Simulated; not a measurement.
SiO₂:
```
CELL_PARAMETERS angstrom
      0.00000     3.73036     3.73036
      3.73036     0.00000     3.73036
      3.73036     3.73036     0.00000
ATOMIC_POSITIONS crystal
  Si 0.75000 0.75000 0.75000
  Si 0.50000 0.50000 0.50000
  O  0.62500 0.62500 0.12500
  O  0.62500 0.12500 0.62500
  O  0.62500 0.62500 0.62500
  O  0.12500 0.62500 0.62500
```

Cartesian axes are those of the cell as given.

Question: Give the high-frequency dielectric tensor and the Born effective charge tensors of the independent atoms from DFPT, DFT-PBE with PAW potentials.

Answer: 
ε∞:
```
2.08  0.00  0.00
0.00  2.08  0.00
0.00  0.00  2.08
```
Z* of atom 1 (Si), rows: field, columns: displacement, in e:
```
3.50  0.00  0.00
0.00  3.50  0.00
0.00  0.00  3.50
```
Z* of atom 3 (O), rows: field, columns: displacement, in e:
```
-1.75  -0.75   0.75
-0.75  -1.75   0.75
 0.75   0.75  -1.75
```

Static charges for comparison (Bader): Si1 +3.32, O3 -1.66 e. Born charges measure polarisation by displacement and can exceed these by far.

Space group Fd-3m. This is a known high-temperature phase of the composition, computed here at zero pressure and temperature. Symmetry was held in the PBE relaxation. At this level the phase is dynamically unstable (imaginary phonons).

Potentials: the later of the program's two PAW sets.
